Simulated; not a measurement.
An input:

Input:
```yaml
crystal:
  lattice:
    - [0.0, 2.8480075879, 2.8480075879]
    - [2.8480075879, 0.0, 2.8480075879]
    - [2.8480075879, 2.8480075879, 0.0]
  atoms:
    - { symbol: Na, position: [0.0, 0.0, 0.0] }
    - { symbol: Cl, position: [0.5, 0.5, 0.5] }
kpoints:
  mp_grid: { grid: [8, 8, 8] }
  band_path:
    path:
      - [[0.0, 0.0, 0.0], [0.5, 0.0, 0.5], [0.625, 0.25, 0.625]]  # Γ-X-U
      - [[0.375, 0.375, 0.75], [0.0, 0.0, 0.0], [0.5, 0.5, 0.5], [0.5, 0.25, 0.75], [0.5, 0.0, 0.5]]  # K-Γ-L-W-X
      - [VBM, CBM]
    npoints: 18
basis: { xc_grid: 2 }
hamiltonian:
  xc: pbe
  pseudopotentials: { paw: { folder: ./paw }, kind: paw }
scf:
  n_extra_bands: 8
  convergence: { dr2_threshold: 0.0000000001 }
  occupations: { method: fixed }
checkpoint: { write: static.run }
output:
  forces: true
  stress: true
  eigenvalues: true
  cutoff_correction: 700 eV
  dos:
    e_range: [-15.0, 12.0]
    de: 0.05
    nscf_kmesh: { grid: [13, 13, 13] }
    projected: { site_lists: { cell: [Cl, Na] } }
```

How many symmetry operations and irreducible k-points will the run report?

48 operations, 29 of 512 k-points.

With a cutoff of 420 eV, how many plane waves at Γ?

893.

It took very roughly 11 core-seconds on shared server cores.

Space group Fm-3m (rock salt). The cell was relaxed with PBE under the symmetry of its start.

Potentials: the earlier of the program's two PAW sets.

The program is a plane-wave DFT code.
